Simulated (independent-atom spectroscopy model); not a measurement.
X-ray reflectivity of Ti / Ag / Ta / WS₂ / GaAs

Model calculation of the specular X-ray reflectivity by Parratt recursion with Névot-Croce roughness and Henke factors; no beam divergence or background; θ is the grazing angle of incidence, not 2θ. Photon energy 6930.3 eV; layers from the top.

```csv
layer,density (g/cm³),thickness (nm),roughness of its top (nm)
Ti,4.07,38.2,0.14
Ag,9.92,5.44,0.38
Ta,14.61,53.2,0.26
WS₂,6.61,4.98,0.51
GaAs,5.32,substrate,0.48
```

```
θ (°)  log₁₀ R
 0.06    -0.02
 0.07    -0.02
 0.08    -0.02
 0.09    -0.03
  0.1    -0.03
 0.11    -0.03
 0.12    -0.04
 0.13    -0.04
 0.14    -0.05
 0.15    -0.05
 0.16    -0.05
 0.17    -0.06
 0.18    -0.06
 0.19    -0.07
  0.2    -0.07
 0.21    -0.08
 0.22    -0.09
 0.23    -0.09
 0.24    -0.10
 0.25    -0.11
 0.26    -0.12
 0.27    -0.14
 0.28    -0.16
 0.29    -0.18
  0.3    -0.21
 0.31    -0.26
 0.32    -0.33
 0.33    -0.46
 0.34    -0.67
 0.35    -0.74
 0.36    -0.63
 0.37    -0.61
 0.38    -0.76
 0.39    -1.16
  0.4    -2.75
 0.41    -1.42
 0.42    -0.87
 0.43    -0.68
 0.44    -0.65
 0.45    -0.72
 0.46    -0.90
 0.47    -1.22
 0.48    -1.44
 0.49    -1.16
  0.5    -0.89
 0.51    -0.76
 0.52    -0.74
 0.53    -0.81
 0.54    -0.98
 0.55    -1.30
```

The reflectivity stays below one half from 0.32° on. Away from its ends the grid shows 3 minima deeper than 0.02 in log₁₀ R, and log₁₀ R is -1.3 at 0.55°.
